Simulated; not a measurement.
Mg2Sn:
```
CELL_PARAMETERS angstrom
      0.00000     3.38033     3.38033
      3.38033     0.00000     3.38033
      3.38033     3.38033     0.00000
ATOMIC_POSITIONS crystal
  Sn 0.00000 0.00000 0.00000
  Mg 0.25000 0.25000 0.25000
  Mg 0.75000 0.75000 0.75000
```

Relaxed with r²SCAN.

### Question
Give the Bader charges and basin volumes of the independent atoms, the unnamed program at the r²SCAN level (PAW).

### Answer


```
atom  Bader charge (e)  Bader volume (Å³)
----  ----------------  -----------------
Sn1              -3.04               61.0
Mg2              +1.52                8.1
```

Space group Fm-3m (fluorite or antifluorite type). The r²SCAN relaxation kept the symmetry of its start. Spin–orbit coupling is left out wherever it is not named.

Potentials: the later of the program's two PAW sets.
